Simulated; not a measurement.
## AcRuSi (BaPtSb-type structure)

The computed numbers are results of LDA, scalar-relativistic (no spin polarisation) in a plane-wave PAW code at 600 eV, 10×10×8 k-mesh, Gaussian smearing of 0.05 eV. The datasets are the program's generated set soft_2.

```
CELL_PARAMETERS angstrom
4.10421 0.00000 0.00000
-2.05210 3.55435 0.00000
0.00000 0.00000 4.53957
ATOMIC_POSITIONS crystal
Ac 0.00000 0.00000 0.00000
Ru 0.66667 0.33333 0.50000
Si 0.33333 0.66667 0.50000
```

The structure was built from a prototype; whether the compound forms in it isn't claimed.

The cell above was scaled in volume, and shape and atoms were relaxed at each volume within its symmetry. Energies are counted from the cell above.

| V (Å³/atom) | ΔE (meV/atom) | P from the stress (GPa) |
| --- | --- | --- |
| 21.191 | 12.36 | 4.71 |
| 21.633 | 2.93 | 2.23 |
| 22.074 | 0.00 | -0.01 |
| 22.516 | 2.93 | -2.04 |
| 22.957 | 11.17 | -3.87 |

Question: Do the energies and the pressures agree? Compare −ΔE/ΔV between neighbouring points (1 meV/Å³ = 0.1602 GPa) with the mean of their pressures.

Answer: 
```
interval (Å³/atom)  −ΔE/ΔV (GPa)  mean P (GPa)
    21.19 to 21.63           3.4           3.5
    21.63 to 22.07           1.1           1.1
    22.07 to 22.52          -1.1          -1.0
    22.52 to 22.96          -3.0          -3.0
```
They differ by 0.05 GPa at most.

Question: What do the two routes give for V0, B0 and B0′?

Answer: A third-order Birch–Murnaghan fit of the energies: V0 = 22.07 Å³/atom, B0 = 107 GPa, B0′ = 4.1. A polynomial of P in ln V, with B = −dP/d ln V at P = 0: V0 = 22.07 Å³/atom, B0 = 107 GPa, B0′ = 4.1.

B0·V0 = 106.5 GPa × 22.07 Å³ = 14.67 eV/atom sets the scale: near the minimum ΔE ≈ ½ B0 V0 x², with x = V/V0 − 1, and a pressure of 1.1 GPa squeezes the volume by about 1 %. At the ends of the curve: x = −4.0 % predicts 11.5 meV/atom and the run gives 12.4; x = +4.0 % predicts 11.9 meV/atom and the run gives 11.2. The curve is steeper than the parabola on the compressed side and flatter on the expanded side: the bulk modulus rises with pressure.

Scalar-relativistic only: spin–orbit splittings of the heavy atoms' levels are missing. The cell is a metal with an odd number of electrons, and spin polarisation wasn't tried.

Wall time of the runs with 3 atoms in the input, where recorded: LDA fixed-volume relaxation (4 runs), 44 to 52 s each; LDA single point, 59 s. They ran on 4 threads of Arm Neoverse N1. Launch command: `dft run input.yaml --threads 4 --pin off --max-ram 4096MiB --backend cpu --events-out ev --progress --plain --runs-dir out`. This isn't a like-for-like benchmark. The hosts were shared, so the times are rough. The program was a development build.
